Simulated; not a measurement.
Starting cell, HgSe (zinc blende):

```
CELL_PARAMETERS angstrom
      0.00000     3.06660     3.06660
      3.06660     0.00000     3.06660
      3.06660     3.06660     0.00000
ATOMIC_POSITIONS crystal
  Se 0.25000 0.25000 0.25000
  Hg 0.00000 0.00000 0.00000
```

Scan: atom 2 (Hg, nearest neighbour Se at 2.656 Å; its periodic images, 4.3 Å or more away, move with it) is displaced along Cartesian [111], direction (0.577, 0.577, 0.577) in Cartesian axes, by s. The other atoms stay.

Computed with PBEsol (plane waves to 420 eV, PAW, scalar-relativistic). k mesh 8×8×8 (Γ-centred), Fermi-Dirac smearing 0.05 eV. E stands for the smeared free energy. With partly filled bands, energies and forces of such displacements shift with the k mesh and the smearing. At this level the bands of HgSe touch or barely overlap. HgSe was relaxed with its symmetry unable to fall. Spin-orbit coupling is left out, though Hg is heavy. The PAW data are the program's earlier set. ΔE is measured from the undisplaced structure. The last digit holds for this mesh only.

| s (Å) | ΔE (meV/cell) |
|---|---|
| -0.270 | withheld |
| -0.216 | 53.9 |
| -0.162 | 32.7 |
| -0.108 | 15.7 |
| -0.054 | 4.3 |
| 0.000 | 0.0 |
| 0.054 | 5.2 |
| 0.108 | 22.8 |
| 0.162 | 57.0 |
| 0.216 | 112.8 |
| 0.270 | 196.4 |

Problem. Fit a polynomial form (powers 2, 3, 4) to the given rows and predict ΔE at s = -0.270.

Solution. Least squares on the 10 given rows: ΔE = (1591)·s² + (2922)·s³ + (4279)·s⁴, in meV/cell with s in Å; root-mean-square residual 0.19 meV/cell. At -0.270 the fit gives 81.2 meV/cell; the calculation gives 78.6 meV/cell, so the extrapolation is off by 2.6 (+3.3 %). The quadratic term alone would give 116.0 meV/cell.

(For displaced atoms, the force is minus the slope of the energy, and its curvature is a force constant, which sets phonon frequencies.)
